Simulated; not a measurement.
Given:

CsCdF₃:
```yaml
crystal:
  lattice:
    - [4.46156, 0.00000, 0.00000]
    - [0.00000, 4.46156, 0.00000]
    - [0.00000, 0.00000, 4.46156]
  atoms:
    - { symbol: Cs, position: [0.00000, 0.00000, 0.00000] }
    - { symbol: Cd, position: [0.50000, 0.50000, 0.50000] }
    - { symbol: F, position: [0.00000, 0.50000, 0.50000] }
    - { symbol: F, position: [0.50000, 0.00000, 0.50000] }
    - { symbol: F, position: [0.50000, 0.50000, 0.00000] }
```

This is the PBEsol-relaxed structure.

Question: All from DFT-PBEsol with PAW potentials, unless another level is named. Estimate the Debye temperature from the elastic constants.

Answer: 274 K.

Question: Predict the elastic constants (relaxed ions, GPa).

Answer: C11 = 110, C12 = 38.6, C44 = 21.1.

Space group Pm-3m (cubic perovskite). The workflow started from a Materials Project entry (that database holds measured and hypothetical structures alike); the Crystallography Open Database copy checked does not list it. Its standing as an ambient phase is unchecked. The cell was relaxed with PBEsol under the symmetry of its start; its stability against distortions is not shown here. Spin–orbit coupling is left out wherever it is not named.

Potentials: the later of the program's two PAW sets.
